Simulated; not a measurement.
K (bcc (W type)), relaxed and computed with several functionals (plane waves, PAW).

```tsv
functional	a (Å)
r²SCAN+D4	5.324
PBEsol	5.213
r²SCAN	5.346
PBE+D3(BJ)	5.161
PBE	5.282
```

All cells were relaxed under the symmetry of their starts (and spin orders); stability against distortions was not tested throughout.

Potentials: the earlier of the program's two PAW sets. The files were generated under PBE; for other functionals the program regenerates the frozen cores, and for LDA and PBEsol the local potential too.

The program is a plane-wave DFT code.
